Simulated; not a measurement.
**Question.** LaAs (rock salt, Fm-3m) is relaxed with plane-wave PAW PBE. What lattice parameters of the conventional cell result?

**Answer.** a = 6.195 Å.

**Question.** Is it a metal or does it have a gap at this level?

**Answer.** No gap at this level.

The workflow started from a Materials Project entry (that database holds measured and hypothetical structures alike); the Crystallography Open Database files this formula in space group No. 225, but the cells were not matched. Its standing as an ambient phase is unchecked. Symmetry was held in the PBE relaxation; its stability against distortions is not shown here. A small band overlap can be real or an error of a semilocal functional. Scalar-relativistic: spin–orbit coupling is off unless named, which matters more the heavier the elements.

Potentials: the earlier of the program's two PAW sets.
